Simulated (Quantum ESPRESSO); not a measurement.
ScF₃, space group R32 (No. 155):

```
ScF3
1.0
    2.87273     1.65857     2.35612
   -2.87273     1.65857     2.35612
    0.00000    -3.31714     2.35612
Sc F
1 3
Direct
  0.00000   0.00000   0.00000
  0.50000   0.99540   0.00460
  0.00460   0.50000   0.99540
  0.99540   0.00460   0.50000
```
The cell was made here from a computed Materials Project entry: F2 and its equivalents moved by 0.04 Å along (-0.50, 0.87, 0.00), space group kept. The parent is ScF3 in R32; whether this form has been observed was not checked. Stability against distortions was not tested. The run has no spin polarisation.

| site | Wyckoff letter | site symmetry |
|---|---|---|
| Sc | a | 32 |
| F | e | 2 |

Cores are frozen. Against all-electron runs on small test molecules, this scheme's |Vzz| missed by −6 to +4 % (−29 % in KF) on F.

**Question.** Where does symmetry force the field gradient to vanish or to be axial, and what does a PBE PAW density (pw.x of a modified build of Quantum ESPRESSO, JTH datasets) with the all-electron reconstruction of Petrilli and co-workers give?

**Answer.** 
```csv
site,by symmetry,Vzz (a.u.),η_Q
Sc,"axial, η = 0 (an axis of order 3 or more)",under 0.02,–
F,η is free,0.667,0.00
```
